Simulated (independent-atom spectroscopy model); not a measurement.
# X-ray reflectivity of ZnSe / Ti / PbS / Al₂O₃

Calculated: specular X-ray reflectivity by Parratt recursion with Névot-Croce roughness and Henke factors; no beam divergence or background; θ is the grazing angle of incidence, not 2θ. Photon energy 8047.8 eV; layers from the top.

```tsv
layer	density (g/cm³)	thickness (nm)	roughness of its top (nm)
ZnSe	4.81	2.55	0.85
Ti	4.05	3.33	0.62
PbS	6.76	42.3	1
Al₂O₃	3.95	substrate	0.11
```

(θ (°), log₁₀ R): (0.070, -0.01), (0.090, -0.01), (0.110, -0.02), (0.130, -0.02), (0.150, -0.03), (0.170, -0.03), (0.190, -0.04), (0.210, -0.05), (0.230, -0.06), (0.250, -0.07), (0.270, -0.09), (0.290, -0.13), (0.310, -0.20), (0.330, -0.38), (0.350, -0.79), (0.370, -1.15), (0.390, -1.63), (0.410, -1.69), (0.430, -2.33), (0.450, -2.28), (0.470, -2.24), (0.490, -2.87), (0.510, -2.48), (0.530, -2.28), (0.550, -2.61), (0.570, -2.71), (0.590, -2.35), (0.610, -2.36), (0.630, -2.68), (0.650, -2.70), (0.670, -2.44), (0.690, -2.47), (0.710, -2.78), (0.730, -2.89), (0.750, -2.65), (0.770, -2.64), (0.790, -2.92), (0.810, -3.20), (0.830, -2.97), (0.850, -2.87), (0.870, -3.08), (0.890, -3.53), (0.910, -3.43), (0.930, -3.20), (0.950, -3.30), (0.970, -3.79), (0.990, -4.08), (1.010, -3.62), (1.030, -3.57), (1.050, -3.96)

The reflectivity stays below one half from 0.33° on. Away from its ends the grid shows 8 minima deeper than 0.02 in log₁₀ R, and log₁₀ R is -4.0 at 1.05°.
